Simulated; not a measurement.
# Cohesion in the molecular crystal C6H4ClNO2

Computed with an electronic-structure code, DFT PBE+D3(BJ), scalar-relativistic, plane waves, PAW.

Settings: cutoff 420 eV, Γ-centred mesh 6×4×4 on the computed 14-atom cell, Gaussian smearing of 0.02 eV; no spin polarisation.

The relaxed primitive cell holds 1 C6H4ClNO2 (symmetry kept; residual pressure 0.00 GPa). Each molecule is also computed alone in a box with 9 Å or more between images, first as cut from the crystal, then relaxed.

```cif
data_structure
_symmetry_space_group_name_H-M 'P1'
_symmetry_Int_Tables_number 1
_cell_length_a 3.7273
_cell_length_b 7.0041
_cell_length_c 7.0700
_cell_angle_alpha 60.928
_cell_angle_beta 79.959
_cell_angle_gamma 89.334
_cell_volume 158.27
loop_
_atom_site_label
_atom_site_type_symbol
_atom_site_symmetry_multiplicity
_atom_site_Wyckoff_symbol
_atom_site_fract_x
_atom_site_fract_y
_atom_site_fract_z
_atom_site_occupancy
H1 H 1 a 0.79739 0.59525 0.04972 1
H2 H 1 a 0.54080 0.40203 0.82895 1
H3 H 1 a 0.84186 0.76754 0.53001 1
H4 H 1 a 0.01682 0.91136 0.08576 1
C1 C 1 a 0.73911 0.54562 0.22465 1
C2 C 1 a 0.56809 0.33878 0.38195 1
C3 C 1 a 0.49756 0.28079 0.60546 1
C4 C 1 a 0.59592 0.43947 0.65775 1
C5 C 1 a 0.76562 0.64169 0.49255 1
C6 C 1 a 0.33449 0.05742 0.78864 1
N1 N 1 a 0.83765 0.69208 0.27967 1
Cl1 Cl 1 a 0.43695 0.17103 0.28625 1
O1 O 1 a 0.40326 0.88850 0.78302 1
O2 O 1 a 0.12298 0.06932 0.95254 1
```

Question: What is the lattice energy?

Answer: -1.302 eV (-125.6 kJ/mol) a molecule against the relaxed free molecules, without zero-point or thermal terms. Free molecules keep the site symmetry that they have in the crystal, and one conformer stands for all of a formula. The molecules are strained by 0.231 eV each in the crystal, which takes 158.3 Å³ a molecule. The gap on the mesh is 3.10 eV in the crystal and 3.23 eV between the free molecule's highest filled and lowest empty level.

The start is a cell measured at 90 K (doi:10.1039/C4CE02563F), with 155.12 Å³ a molecule; a static calculation leaves out thermal expansion, so the difference isn't the functional's error alone.

Cost: 3 runs of about 8.9 core-minutes in all, on Arm Neoverse V1 (shared hosts).